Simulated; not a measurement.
Space group P4/mmm (No. 123); a = b = 3.8295 Å, c = 5.1755 Å, α = β = γ = 90.00°

```json
[
 {"atom": "Cu", "site": "1c", "symmetry": "4/mmm", "x": "0.5000", "y": "0.5000", "z": "0.0000"},
 {"atom": "I", "site": "1a", "symmetry": "4/mmm", "x": "0.0000", "y": "0.0000", "z": "0.0000"}
]
```

Task: Describe the stacking of atomic layers parallel to (001) and the surface mesh of an ideal cut.

Result: Surface mesh 3.829 Å × 3.829 Å, angle 90.0°, area 14.66 Å². The stacking repeats (up to a lateral shift) every 5.176 Å. Layers (atoms within 0.1 Å grouped), per mesh:

| layer | height (Å) | atoms | gap to next (Å) |
|---|---|---|---|
| 1 | 0.00 | Cu I | 5.18 |

Relaxed structure: PBE, not spin-polarised, no dispersion term. The cell is a decorated prototype, which may or may not be a known phase. Analysis: spglib and pymatgen, 0.01 Å.
